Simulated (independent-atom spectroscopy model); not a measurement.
## Angle-resolved photoemission from 0.32 nm WO₃ on SrTiO₃

Model calculation of the angle-resolved photoelectron peak ratio of a uniform film on a substrate, with effective attenuation lengths from TPP-2M inelastic mean free paths (nominal band gaps) corrected for elastic scattering by the single-scattering albedo, Dirac-Hartree-Slater cross sections, magic-angle geometry in the dipole approximation. Angles are from the surface normal. Film WO₃ (6.38 g/cm³) on SrTiO₃ (5.12 g/cm³), photon energy 1486.7 eV, peaks W 4d5/2 (film) and Ti 2p3/2 (substrate).

Attenuation lengths: 1.86 nm for the film peak in the film, 1.61 nm for the substrate peak in the film and 1.69 nm in the substrate.

The ratio is R = R∞·[1 − exp(−d/(L_f cos θ))]/exp(−d/(L_s cos θ)), with L_f and L_s the first two lengths and R∞ = 2.055 the ratio of the bulk signals, which holds the third.

| emission angle (°) | film/substrate ratio |
| --- | --- |
| 0 | 0.396 |
| 10 | 0.403 |
| 20 | 0.424 |
| 30 | 0.465 |
| 40 | 0.535 |
| 45 | 0.587 |
| 50 | 0.657 |
| 55 | 0.753 |
